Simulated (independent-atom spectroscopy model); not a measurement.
## LiScSiO₄: photoelectron survey

Material: LiScSiO₄, density 3.095 g/cm³ (from a DFT-relaxed cell). Simulated without chemical shifts from Dirac-Slater cross sections, dipole angular factors and TPP-2M paths; analyser transmission is flat. The TPP-2M gap parameter is set to 0, which shortens the paths if the solid is an insulator. At this photon energy non-dipole terms are ignored and TPP-2M is extrapolated. Listed are full shells bound by more than 14 eV, with kinetic energy above 150 eV and area above 1 % of the strongest (a doublet is listed only if both partners pass the cuts on binding and kinetic energy, and then whole if its stronger partner passes 1 %); Auger lines and the 2s levels of N, O and F are left out, and shallow levels are bands in real solids.

Input settings:

```yaml
task: "xps"
elements: ["Li", "Sc", "Si", "O"]
counts: [1, 1, 1, 4]
density: 3.095   # g/cm^3
photon_energy: 5414.7   # eV
source_analyser_angle: 60   # deg
valence_electrons: 32
tpp_gap_parameter: 0.0   # eV
```

Conditions: photon energy 5414.7 eV, 60° between source and analyser.

```
binding energy (eV)  assignment  relative intensity
               28.3       Sc 3p                 1.8
               51.1       Sc 3s                 3.7
              149.7       Si 2s                 6.1
              398.7    Sc 2p3/2                 9.8
              403.6    Sc 2p1/2                 5.2
              498.0       Sc 2s                25.5
              532.0        O 1s                41.3
             1839.0       Si 1s                72.4
             4492.0       Sc 1s               100.0
```

Question: How do the shares of the listed intensity compare with the atomic fractions?

Answer: Sc: 54.9 % of the intensity, 14.3 % of the atoms; Si: 29.5 % of the intensity, 14.3 % of the atoms; O: 15.5 % of the intensity, 57.1 % of the atoms. Subshell cross sections and mean free paths differ from peak to peak. No peak is listed for Li (not excited, outside the range or under the cut).
